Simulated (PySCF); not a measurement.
**What different calculations give for C4H4N2 (SMILES C=C1N=CC=N1)**

```
quantity                         value                       level  conditions
--------------------------  ----------  --------------------------  ----------
dipole moment                   0.69 D  CAM-B3LYP/def2-TZVP, PySCF         [1]
dipole moment                   0.49 D        PBE/def2-TZVP, PySCF         [1]
highest occupied level        -9.23 eV  CAM-B3LYP/def2-TZVP, PySCF         [1]
highest occupied level        -6.50 eV        PBE/def2-TZVP, PySCF         [1]
mean static polarisability  61.0 bohr³  CAM-B3LYP/def2-TZVP, PySCF         [1]
mean static polarisability  61.5 bohr³        PBE/def2-TZVP, PySCF         [1]
orbital gap                    7.53 eV  CAM-B3LYP/def2-TZVP, PySCF         [1]
orbital gap                    2.83 eV        PBE/def2-TZVP, PySCF         [1]
```

[1] gas phase, geometry B3LYP-D3(BJ)/def2-SVP.

Levels differ between rows, so values are not all on one footing.
